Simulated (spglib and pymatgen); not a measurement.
Ti2N in I4₁/amd

```cif
data_N4Ti8
_chemical_formula_sum 'Ti8 N4'
_space_group_name_H-M_alt 'I41/amd :1'
_space_group_IT_number 141
_space_group_name_Hall 'I 4bw 2bw -1bw'
_cell_length_a 4.13743
_cell_length_b 4.13743
_cell_length_c 8.85459
_cell_angle_alpha 90.000
_cell_angle_beta 90.000
_cell_angle_gamma 90.000
loop_
_atom_site_label
_atom_site_type_symbol
_atom_site_symmetry_multiplicity
_atom_site_Wyckoff_symbol
_atom_site_fract_x
_atom_site_fract_y
_atom_site_fract_z
_atom_site_occupancy
Ti1 Ti 8 e 0.00000 0.00000 0.23183 1
N1 N 4 a 0.00000 0.00000 0.00000 1
```

Problem. How many optical modes are there at Γ, of which symmetry, and which show in IR and Raman spectra?

Solution. Point group 4/mmm, 6 atoms in the primitive cell, 18 modes. Γ = A1g + 2B1g + 3Eg + 2A2u + B2u + 3Eu. Acoustic: A2u + Eu. IR active: A2u + 2Eu. Raman active: A1g + 2B1g + 3Eg. Silent: B2u. (Labels as in phonopy's character tables, standard setting.)

Structure: Materials Project mp-7790, relaxed with DFT. Analysis: spglib and pymatgen, 0.01 Å.
